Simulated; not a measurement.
Problem. HfGeSe in space group P4/nmm (No. 129; Hf on 2c, Ge on 2a, Se on 2c) is relaxed with DFT-r²SCAN with PAW potentials. What lattice parameters of the conventional cell result?

Solution. a = 3.704 Å, c = 8.238 Å.

Problem. Give the free coordinates with the occupied sites.

Solution. In one choice of origin and axes:

```json
[
 {"atom": "Hf", "site": "2c", "symmetry": "4mm", "x": "0.5000", "y": "0.0000", "z": "0.2603"},
 {"atom": "Ge", "site": "2a", "symmetry": "-4m2", "x": "0.0000", "y": "0.0000", "z": "0.0000"},
 {"atom": "Se", "site": "2c", "symmetry": "4mm", "x": "0.0000", "y": "0.5000", "z": "0.3785"}
]
```

Problem. Is it a metal or does it have a gap at this level?

Solution. No gap at this level.

The first step of the workflow began from a Materials Project structure, measured or hypothetical; the Crystallography Open Database files this formula in space group No. 129, but the cells were not matched. Whether it is the stable phase at ambient conditions was not checked. The cell keeps a stress of up to 0.3 GPa. Symmetry was held in the r²SCAN relaxation; its stability against distortions is not shown here. The run is not spin-polarised. A small band overlap can be real or an error of a semilocal functional. Spin–orbit coupling is left out wherever it is not named.

Potentials: the later of the program's two PAW sets.
